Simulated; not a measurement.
## Bi2Te2PbS2: Coordination and ²⁰⁹Bi quadrupole coupling

Cell: a COD entry (perhaps calculated rather than measured), ions relaxed with PBE at fixed cell.

Space group R-3m:H (No. 166); a = 4.2722, c = 80.7301 Å, γ = 120.00°.

| site | Wyckoff | site symmetry | x | y | z |
| --- | --- | --- | --- | --- | --- |
| Bi1 | 6c | 3m | 0.0000 | 0.0000 | 0.9363 |
| Bi3 | 6c | 3m | 0.0000 | 0.0000 | 0.1452 |
| Te5 | 6c | 3m | 0.0000 | 0.0000 | 0.5808 |
| Te7 | 6c | 3m | 0.0000 | 0.0000 | 0.7897 |
| Pb | 6c | 3m | 0.0000 | 0.0000 | 0.6456 |
| S11 | 6c | 3m | 0.0000 | 0.0000 | 0.2913 |
| S13 | 3a | -3m | 0.0000 | 0.0000 | 0.0000 |
| S14 | 3b | -3m | 0.0000 | 0.0000 | 0.5000 |

One atom of each set is listed; the run and its k-mesh use a cell of 14 atoms with edges of 27.02, 27.02, 27.02 Å.

Level of theory: DFT, PBE, plane waves and PAW, scalar-relativistic, 420 eV cutoff, Γ-centred 8×8×8 k-points, Fermi–Dirac smearing 0.02 eV.

Q(²⁰⁹Bi) = -516.0 mb.

Problem. Rank these Bi sites by |C_Q|, smallest first.
A. Bi3: 3 S at 3.01 Å, 3 Te at 3.05 Å
B. Bi1: 3 S at 3.02 Å, 3 Te at 3.05 Å

Solution. A (9.20 MHz, η = 0.00), B (12.0 MHz, η = 0.00).

An axis of threefold or higher order runs through Bi3 and Bi1, so V_zz lies along it and η is zero.

Spin–orbit coupling is left out, which by the program's warning shifts gradients at and beside heavy atoms such as Bi by some per cent, and by up to a factor of two. Newer work puts Q(²⁰⁹Bi) near −420 mb, which would lower these couplings by about a fifth. With a gap of 0.3 eV on this mesh, small gradients can still move by 0.1 × 10²¹ V/m² or more as the k-mesh gets denser.

A run of the calculation behind this (14 atoms in its input) took 17 min of wall time on one thread of Arm Neoverse N1, with a peak memory of 2.4 GiB. The command was `dft run input.yaml --threads 1 --pin off --max-ram 3072MiB --backend cpu --events-out ev --progress --plain --runs-dir out`. The host was shared with other jobs. The program was a development build.
